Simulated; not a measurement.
# What moves the field gradients of Nb2O5?

Cell of run 1: a Materials Project structure (computed, not necessarily an observed phase).

Space group P2_1/m (No. 11); a = 6.8029, b = 3.8571, c = 7.8264 Å, β = 90.12°.

```
site  Wyckoff  site symmetry       x       y       z
 Nb1       2e              m  0.1948  0.2500  0.0939
 Nb2       2e              m  0.7319  0.2500  0.2767
  O5       2e              m  0.1440  0.7500  0.0312
  O6       2e              m  0.4462  0.2500  0.1744
  O7       2e              m  0.7444  0.7500  0.1872
  O8       2e              m  0.0305  0.2500  0.2845
  O9       2e              m  0.6820  0.2500  0.4936
```

One atom of each set is listed.

Relaxed positions (PBE, cell held):

Nb1 (0.1971, 0.2500, 0.0931)
Nb2 (0.7322, 0.2500, 0.2719)
O5 (0.1485, 0.7500, 0.0332)
O6 (0.4455, 0.2500, 0.1743)
O7 (0.7427, 0.7500, 0.1833)
O8 (0.0286, 0.2500, 0.2778)
O9 (0.6855, 0.2500, 0.4858)

All runs are DFT with the program (plane waves and PAW, scalar-relativistic unless spin–orbit coupling is named, Γ-centred meshes, Fermi–Dirac smearing where given) in this cell.

Run 1: PBE, atoms as given; 420 eV, 3×5×3 k-points, smearing 0.02 eV.
Run 2: PBE, atoms relaxed; 420 eV, 3×5×3 k-points, smearing 0.02 eV.
Run 3: r2SCAN, at the relaxed atoms; 500 eV, 3×5×3 k-points, smearing 0.02 eV.

```csv
run,Nb1 V_zz (η),Nb2 V_zz (η),O7 V_zz (η),O8 V_zz (η),O9 V_zz (η)
1,6.11 (0.93),-1.76 (0.11),-3.00 (0.56),-1.72 (0.07),-3.37 (0.21)
2,7.35 (0.97),-2.33 (0.29),-2.94 (0.56),-1.85 (0.19),-3.85 (0.13)
3,?,?,?,?,?
```

V_zz in 10²¹ V/m²; 5 of the 7 sets of like atoms are followed.

Q: Estimate the row of run 3.

A: Nb1: 7.62 (0.85); Nb2: -1.31 (0.39); O7: -3.18 (0.50); O8: -1.81 (0.02); O9: -3.62 (0.10). It lies nearest to run 2, from whose tensors on these sites it differs by 1.04 at most (largest principal value of the difference, on Nb2). Taken one at a time, the positions of the atoms (as given or relaxed) move the tensors on these sites by up to 1.43 (largest principal value of the change, on Nb1), the functional (r2SCAN with its higher cutoff) by 1.04 (Nb2). On Nb2 V_xx and V_yy change places between runs (or their axes turn by over 50°), so η hides a larger change.

Without spin–orbit coupling (the program notes it for Nb) the gradients can shift by some per cent, and by up to a factor of two, as the program warns. In runs 1, 3 the atoms aren't at the calculated equilibrium (largest force 1.3, 0.53 eV/Å). 

Time and hardware: 3 timed runs behind this (inputs of 14 atoms) took 12 to 43 s of wall time each, on one thread of Intel Xeon 6975P-C (Granite Rapids). Launch command: `dft run input.yaml --threads 1 --pin off --max-ram 2560MiB --backend cpu --events-out ev --progress --plain --runs-dir out`. The hosts were shared, and the program was a development build.
